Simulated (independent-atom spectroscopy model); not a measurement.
Simulated ion backscattering from a thin film (Rutherford cross sections with L'Ecuyer screening, mean atomic weights, no energy loss or resonances); ideal resolution, and atoms about as light as the ion give no peak. Conditions: 2 MeV ⁴He ions, scattering angle 170°.

Problem. Which composition gives this spectrum?

| energy (keV) | relative intensity |
| --- | --- |
| 427 | 0.75 |
| 1714 | 100.0 |

In this model the signal per atom, relative to the largest, is 0.00933 for the peak at 427, 1.00 for the peak at 1714.

A. B₄Rh₅
B. B₃Rh₇
C. B₂Rh₅
D. B₂Rh

Solution. A. Assignments: 427 B, 1714 Rh. Intensity over signal per atom gives B 0.75/0.00933 ≈ 80, Rh 100.0/1.00 ≈ 100, in the ratio 4 : 5.
